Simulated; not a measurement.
Formation energies at 0 K from plane-wave PAW PBE, against the elements in the same set-up, with no fitted corrections:

```tsv
phase	ΔH_f (eV/atom)
ZrGe2, Cmcm (Zr on 4c, Ge on 4c, Ge on 4c)	-0.609
ZrGe, Pnma (Zr on 4c, Ge on 4c)	-0.815
```

**Question.** Is Zr5Ge3, P6_3/mcm (Zr on 6g, Zr on 4d, Ge on 6g) stable against these phases and the elements? Estimate its formation energy too.

**Answer.** Its ΔH_f is -0.810 eV/atom. The lowest competing mixture is 0.75 ZrGe + 0.25 Zr (fractions of atoms) at -0.612 eV/atom, so it lies 199 meV/atom below it and is stable within this set. The full set behind this holds at least three quarters of the ordered compounds of these elements in the selection from the Crystallography Open Database that was checked; others could change the result.

Standing as an ambient phase not checked: Zr5Ge3, P6_3/mcm (Zr on 6g, Zr on 4d, Ge on 6g); ZrGe2, Cmcm (Zr on 4c, Ge on 4c, Ge on 4c); ZrGe, Pnma (Zr on 4c, Ge on 4c). All cells were relaxed under the symmetry of their starts (and spin orders); stability against distortions was not tested throughout. Rows with no word on spin ran without spin polarisation. Scalar-relativistic: spin–orbit coupling is off unless named, which matters more the heavier the elements.

Potentials: the earlier of the program's two PAW sets.

Formation energies count from the lowest solids of the elements computed at the same level, not from gases.
